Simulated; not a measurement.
Data:

BeSe:
```xyz
2
Lattice="0.0000 2.5734 2.5734 2.5734 0.0000 2.5734 2.5734 2.5734 0.0000" Properties=species:S:1:pos:R:3 pbc="T T T"
Se     3.8601     3.8601     3.8601
Be     0.0000     0.0000     0.0000
```

This is the HSE06-relaxed structure.

Problem. All from HSE06 in a plane-wave PAW code, unless another level is named. Predict the band gap.

Solution. 3.47 eV (indirect).

Problem. Give the smallest direct gap on the standard path.

Solution. 5.44 eV.

Problem. What about the valence-band maximum?

Solution. at Γ.

Problem. And the conduction-band minimum?

Solution. at X (3 equivalent valleys).

Space group F-43m (zinc blende). Symmetry was held in the HSE06 relaxation. The hybrid was solved on a coarse mesh, the path and, where they were found, the r²SCAN edge points; its band edges are the extreme levels among these. Spin–orbit coupling is left out wherever it is not named.

Potentials: the later of the program's two PAW sets.
